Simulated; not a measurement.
A plane-wave DFT run (scalar-relativistic PAW potentials unless the input names others): input and command.

```yaml
crystal:
  lattice:
    - [4.31163022, 0.0, 0.0]
    - [-2.15581511, 3.7339813023, 0.0]
    - [0.0, 0.0, 4.2909101084]
  atoms:
    - { symbol: Sr, position: [0.0, 0.0, 0.0] }
    - { symbol: Zn, position: [0.6666666667, 0.3333333333, 0.5] }
basis:
  ecutwfc: 420
kpoints:
  mp_grid: { grid: [18, 17, 15] }
hamiltonian:
  xc: pbe
scf:
  occupations: { method: gaussian, width: 0.1 }
  max_iter: 75
output:
  forces: true
  eigenvalues: true
  stress: true
```

```bash
dft run input.yaml --threads 1 --pin off --max-ram 2560MiB --backend cpu --events-out ev --progress --plain --runs-dir out
```

Abridged log:
```
Warning: crystal.symmetry: narrowed to the stabiliser of the k-point mesh — unitary ops 12 → 2; excluded 10 operations that carry a point of the 18×17×15 mesh (shift [0, 0, 0]) off the mesh (the run samples exactly the mesh kpoints.mp_grid names, as under crystal.symmetry.detect: false, and its converged state has the mesh's symmetry, not the crystal's; ε∞, the Born charges and the force constants of a linear response (`dielectric:` by the response, `phonons.method: dfpt`) are averaged over those of the crystal's operations that the state keeps within a tolerance, where `mesh_tensors`, `unaver ...
Basis set: ecut = 420 eV, 1317 PW (Γ), exchange–correlation on 60×60×60 points (8 copies of the dense FFT grid, shifted against one another)
Bands: 15, of which v1, the nominal top of the filled ones, is band 11 counted from 1 (10 counted from 0)
Symmetry: 2 space group operations
k-points: 1232 of 4590 (time reversal used)
SCF iter   1: F=—  HF=-6863.320291 eV  |F-HF|=—  |Δ(HF+E_count)|=         —  Δρ=1.26e-3  dr2=1.71e-3  ethr=1.77e-3  ⟨swp⟩=7.5  Hψ=120773  notcnv=0
SCF iter   2: F=—  HF=-6863.321853 eV  |F-HF|=—  |Δ(HF+E_count)|=   1.56e-3  Δρ=1.17e-3  dr2=1.13e-3  ethr=7.75e-6  ⟨swp⟩=2.9  Hψ=44982  notcnv=0
SCF iter   3: F=—  HF=-6863.321814 eV  |F-HF|=—  |Δ(HF+E_count)|=   3.95e-5  Δρ=6.54e-4  dr2=4.07e-4  ethr=5.15e-6  ⟨swp⟩=2.0  Hψ=25181  notcnv=0
SCF iter   4: F=—  HF=-6863.321757 eV  |F-HF|=—  |Δ(HF+E_count)|=   5.67e-5  Δρ=4.56e-4  dr2=9.56e-5  ethr=1.85e-6  ⟨swp⟩=3.0  Hψ=31823  notcnv=0
SCF iter   5: F=—  HF=-6863.321730 eV  |F-HF|=—  |Δ(HF+E_count)|=   2.70e-5  Δρ=2.16e-4  dr2=2.34e-5  ethr=4.34e-7  ⟨swp⟩=2.0  Hψ=24567  notcnv=0
SCF iter   6: F=—  HF=-6863.321726 eV  |F-HF|=—  |Δ(HF+E_count)|=   3.58e-6  Δρ=2.75e-5  dr2=5.81e-7  ethr=1.07e-7  ⟨swp⟩=2.0  Hψ=26056  notcnv=0
SCF iter   7: F=-6863.321726 eV  HF=-6863.321726 eV  |F-HF|=4.07e-8  |Δ(HF+E_count)|=   1.01e-8  Δρ=1.11e-5  dr2=5.18e-8  ethr=4.55e-10  ⟨swp⟩=4.4  Hψ=93116  notcnv=0
SCF 1 converged in 7 iterations: F = -6863.321726 eV  dr2 = 5.18e-8
SCF converged after 7 iterations
Free energy (F): -6863.321726 eV
Harris-Foulkes:  -6863.321726 eV  (|F-HF|=4.07e-8)
Internal energy: -6863.314760 eV  (E = F + TS)
E sigma→0 (E₀):  -6863.318243 eV
Entropy (-TS):   -0.006966 eV (-3.483 meV/atom)
Fermi energy:    6.065173 eV
--- Forces (eV/Å), atoms counted from 1 ---
  atom   1  Sr     0.00044865     0.00071454     0.00000000
  atom   2  Zn    -0.00044705    -0.00071445     0.00000000
--- Stress (GPa, compression-positive) ---
        0.010055       0.008345       0.000000
        0.008345       0.016122       0.000000
        0.000000       0.000000      -0.045360
  P = ⅓ Tr σ = -0.0064 GPa (-0.064 kbar)
```

One setting here is unusual or wrong in general: a mesh that breaks the symmetry (kpoints.mp_grid.grid: [18, 18, 14] → [18, 17, 15]). For this cell it did little harm to the result: the run converged in 7 SCF iterations with an energy at zero smearing 0.13 meV/atom below the reference's, pressure -0.01 GPa, largest force 0.001 eV/Å, no gap on the mesh. The program drops the symmetry operations that the mesh breaks, which leaves more k-points to solve, 1232 here. A reference run on usual settings, whose relaxation ended at this geometry, converged, and the end of its own relaxation has pressure 0.00 GPa, largest force 0.000 eV/Å, no gap on the mesh.

It took 2.3 min on 1 thread of Intel(R) Xeon(R) Platinum 8259CL CPU @ 2.50GHz (Skylake/Cascade Lake), with other jobs on the host, peak memory 1.5 GiB.